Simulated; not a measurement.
# Cs₂KAgSb₆: settings compared

input.yaml:

```yaml
crystal:
  lattice:
    - [0.0, 5.289406, 5.289406]
    - [5.289406, 0.0, 5.289406]
    - [5.289406, 5.289406, 0.0]
  atoms:
    - { symbol: Sb, position: [0.77, 0.23, 0.23] }
    - { symbol: Sb, position: [0.23, 0.77, 0.23] }
    - { symbol: Sb, position: [0.23, 0.77, 0.77] }
    - { symbol: Sb, position: [0.77, 0.23, 0.77] }
    - { symbol: Sb, position: [0.23, 0.23, 0.77] }
    - { symbol: Sb, position: [0.77, 0.77, 0.23] }
    - { symbol: K, position: [0.5, 0.5, 0.5] }
    - { symbol: Ag, position: [0.0, 0.0, 0.0] }
    - { symbol: Cs, position: [0.25, 0.25, 0.25] }
    - { symbol: Cs, position: [0.75, 0.75, 0.75] }
  symmetry: { tolerance: 0.0003 }
kpoints:
  mp_grid: { grid: [3, 3, 3], shift: [0, 0, 0] }
magnetization:
  spin_polarized: false
scf:
  occupations: { method: methfessel_paxton, width: 0.0268 }
hamiltonian:
  pseudopotentials: { kind: paw }
  xc: r2scan
basis:
  ecutwfc: 500
output:
  forces: true
  stress: true
  eigenvalues: true
```

The command:

```bash
dft run input.yaml --threads 1 --pin off --max-ram 2560MiB --backend cpu --events-out ev --progress --plain --runs-dir out
```

Origin of the cell: a known structure type with other elements, at an estimated volume, so it need not be a known compound.

Output of this run (shortened):

```
SCF iter   1: F=—  HF=-59507.092083 eV  Δρ=4.26e-3  dr2=3.71e-2  dr2_τ=3.33e-2  defer=1
SCF iter   2: F=—  HF=-59507.221852 eV  S|Δr|=    0.00e0  Δρ=2.55e-3  dr2=1.05e-2  dr2_τ=5.70e-4  defer=30
SCF iter   3: F=—  HF=-59507.225735 eV  S|Δr|=    0.00e0  Δρ=6.95e-4  dr2=1.40e-3  dr2_τ=1.41e-4  defer=18
SCF iter   4: F=—  HF=-59507.225714 eV  S|Δr|=    0.00e0  Δρ=2.05e-4  dr2=2.00e-4  dr2_τ=1.06e-5  defer=18
SCF iter   5: F=—  HF=-59507.225715 eV  S|Δr|=    0.00e0  Δρ=6.65e-5  dr2=1.60e-5  dr2_τ=7.07e-7  defer=18
SCF iter   6: F=—  HF=-59507.225678 eV  S|Δr|=    0.00e0  Δρ=2.15e-5  dr2=2.38e-6  dr2_τ=3.88e-8  defer=18
SCF iter   7: F=-59507.225680 eV  HF=-59507.225680 eV  S|Δr|=    0.00e0  Δρ=5.80e-6  dr2=9.53e-8  dr2_τ=6.49e-9
SCF 1 converged in 7 iterations: F = -59507.225680 eV  dr2 = 9.53e-8
SCF converged after 7 iterations
Stability not checked: this state was not tested for a lower state beside it, because cold or Methfessel-Paxton smearing, or corrected tetrahedra, fill the levels in a way that the test cannot read (fill_not_monotonic; […]
Free energy (F): -59507.225680 eV
Harris-Foulkes:  -59507.225680 eV  (|F-HF|=1.09e-9)
Internal energy: -59507.223563 eV  (E = F + TS)
E sigma→0 (E₀):  -59507.225151 eV
Entropy (-TS):   -0.002117 eV (-0.212 meV/atom)
Fermi energy:    9.560954 eV
--- Per-component energies (eV) ---
  E_band       = -1611.835473
  E_kinetic    = 2333.724505
  E_local      = -16561.771220  (includes V_loc(G=0)·N_el)
  E_nonlocal   = 2328.212024
  E_hartree    = 7543.109405
  E_xc         = -1412.621002
  E_vxc        = -1357.046048  (∫ρ·V_xc dr)
  E_paw        = -42505.145185  (= ΣΔE_a)
  E_vpaw       = -3526.503291  (= ΣTr[D̂ρ^β])
  E_aug_tail   = 0.000055  (compensation charges beyond the density's cutoff)
  E_vtau       = 85.337114  (kinetic-family band-sum trace: ∫τ·v_τ [+ j·A + Jᵃ·Aᵃ] dr)
  E_ewald      = -11235.162630
  E_core_change = 2.430484  (= ΣΔE_core)
  E_smearing   = -0.002117  (= −TS)
  Σ components = -59507.225680   (vs F -59507.225680, Δ=0.00e0)
--- Forces (eV/Å), atoms counted from 1 ---
[… 5 lines left out …]
  atom   6  Sb    -0.000000    -0.000000    -1.539733
  atom   7  K      0.000000    -0.000000     0.000000
  atom   8  Ag    -0.000000     0.000000    -0.000000
  atom   9  Cs     0.000000    -0.000000     0.000000
  atom  10  Cs    -0.000000     0.000000     0.000000
  max |Σ_I F_I| component: 6.68e-16 eV/Å
--- Stress (GPa, compression-positive) ---
       14.771451       0.000000       0.000000
       -0.000000      14.771451       0.000000
        0.000000      -0.000000      14.771451
  P = ⅓ Tr σ = 14.7715 GPa (147.715 kbar)
```

The same input was run again with these changes:

1. `scf.occupations.method` methfessel_paxton → cold; `scf.occupations.width` 0.0268 → 0.3; `magnetization` { spin_polarized: false } → { spin_polarized: true } (starts: ferro); typed moments: Sb1 1, Sb2 2, Sb3 3, Sb4 1, Sb5 1, Sb6 3, K7 1, Ag8 2, Cs9 1, Cs10 1
2. `basis.ecutwfc` 500 → "450 eV"
3. `scf.eigensolver.kind` default → davidson
4. `scf.n_extra_bands` default → 0; `scf.occupations` { method: methfessel_paxton, width: 0.0268 } → { method: fermi_dirac, width: 0.3 }; `scf.max_iter` default → 80

```
 run            end  SCF iterations  P (GPa)  max force component (eV/Å)  moment (μB)  ΔE(σ→0) (meV/atom)
base      converged               7    14.77                       1.540            –                   0
   1    cut by time              17        –                           –            –                   –
   2      converged               7    14.77                       1.540            –                0.71
   3      converged              10    14.77                       1.540            –                0.00
   4  input refused               0        –                           –            –                   –
```

Energies are compared only where functional, datasets, charge and starting cell are the same.

Caveats of the base run: no spin-orbit coupling, though heavy elements are present; the k mesh is coarse if the cell is a metal.

Run 2: the cutoff lies below the datasets' advice.

The base run ran for 16 s of wall time on 1 CPU thread(s) of a shared host, from the program's own first density.
